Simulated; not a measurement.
Profile along the B–B line in hypothetical B (bcc, W type)

hypothetical B (bcc, W type)

```xyz
1
Lattice="-1.1485 1.1485 1.1485 1.1485 -1.1485 1.1485 1.1485 1.1485 -1.1485" Properties=species:S:1:pos:R:3 pbc="T T T"
B      0.0000     0.0000     0.0000
```

Fields along a shortest B–B line of a {211} plane (1.99 Å), from B to B, interpolated on the slice's grid (step about 0.1 Å). Computed with PBEsol (plane waves to 420 eV, PAW, scalar-relativistic). k mesh 28×28×28. Inside the PAW spheres the values are not all-electron values, and peaks at nuclei hang on which shells count as valence. B was placed on the bcc prototype; in this space group it isn't among the measured cells at hand, so it is a hypothetical phase, unless it forms under other conditions; the measured ambient cells at hand have space group No. 166. B was relaxed with its symmetry unable to fall.

```json
[
 {"distance from B (Å)": "0.00", "valence electron density (e/Å³)": "0.23", "electron localisation function": "x"},
 {"distance from B (Å)": "0.10", "valence electron density (e/Å³)": "0.28", "electron localisation function": "x"},
 {"distance from B (Å)": "0.20", "valence electron density (e/Å³)": "0.40", "electron localisation function": "x"},
 {"distance from B (Å)": "0.30", "valence electron density (e/Å³)": "0.53", "electron localisation function": "x"},
 {"distance from B (Å)": "0.40", "valence electron density (e/Å³)": "0.63", "electron localisation function": "x"},
 {"distance from B (Å)": "0.50", "valence electron density (e/Å³)": "0.66", "electron localisation function": "0.40"},
 {"distance from B (Å)": "0.60", "valence electron density (e/Å³)": "0.65", "electron localisation function": "0.55"},
 {"distance from B (Å)": "0.70", "valence electron density (e/Å³)": "0.60", "electron localisation function": "0.62"},
 {"distance from B (Å)": "0.80", "valence electron density (e/Å³)": "0.56", "electron localisation function": "0.65"},
 {"distance from B (Å)": "0.90", "valence electron density (e/Å³)": "0.53", "electron localisation function": "0.64"},
 {"distance from B (Å)": "0.99", "valence electron density (e/Å³)": "0.52", "electron localisation function": "0.64"},
 {"distance from B (Å)": "1.09", "valence electron density (e/Å³)": "0.53", "electron localisation function": "0.64"},
 {"distance from B (Å)": "1.19", "valence electron density (e/Å³)": "0.56", "electron localisation function": "0.65"},
 {"distance from B (Å)": "1.29", "valence electron density (e/Å³)": "0.60", "electron localisation function": "0.62"},
 {"distance from B (Å)": "1.39", "valence electron density (e/Å³)": "0.65", "electron localisation function": "0.55"},
 {"distance from B (Å)": "1.49", "valence electron density (e/Å³)": "0.66", "electron localisation function": "0.40"},
 {"distance from B (Å)": "1.59", "valence electron density (e/Å³)": "0.63", "electron localisation function": "x"},
 {"distance from B (Å)": "1.69", "valence electron density (e/Å³)": "0.53", "electron localisation function": "x"},
 {"distance from B (Å)": "1.79", "valence electron density (e/Å³)": "0.40", "electron localisation function": "x"},
 {"distance from B (Å)": "1.89", "valence electron density (e/Å³)": "0.28", "electron localisation function": "x"},
 {"distance from B (Å)": "1.99", "valence electron density (e/Å³)": "0.23", "electron localisation function": "x"}
]
```

x: too close to a nucleus for the ELF to mean much.

Density on the B–B line (1.99 Å) at its midpoint: 0.52 e/Å³. ELF at that point: 0.64. ELF maximum in the middle third of the B–B line: 0.65, 0.8 Å from B.
